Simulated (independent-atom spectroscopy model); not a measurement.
Model calculation of the angle-resolved photoelectron peak ratio of a uniform film on a substrate, with effective attenuation lengths from TPP-2M inelastic mean free paths (nominal band gaps) corrected for elastic scattering by the single-scattering albedo, Dirac-Hartree-Slater cross sections, magic-angle geometry in the dipole approximation. Angles are from the surface normal. Film BaTiO₃ (5.37 g/cm³) on InP (4.81 g/cm³), photon energy 1253.6 eV, peaks Ba 3d5/2 (film) and In 3d5/2 (substrate).

Attenuation lengths: 0.907 nm for the film peak in the film, 1.39 nm for the substrate peak in the film and 1.61 nm in the substrate.

Q: The model is R = R∞·[1 − exp(−d/(L_f cos θ))]/exp(−d/(L_s cos θ)), with L_f and L_s the lengths of the film and substrate peaks in the film, and R∞ = 0.7384 the ratio of the two bulk signals. How thick is the film?

```
emission angle (°)  film/substrate ratio
                 0                  1.76
                10                  1.80
                20                  1.93
                30                  2.19
                40                  2.67
                45                  3.07
                50                  3.66
                55                  4.58
```

A: d = 1.5 nm. At normal emission 1 − exp(−d/L_f) = 0.809 and exp(−d/L_s) = 0.340, which gives R ≈ 1.76.
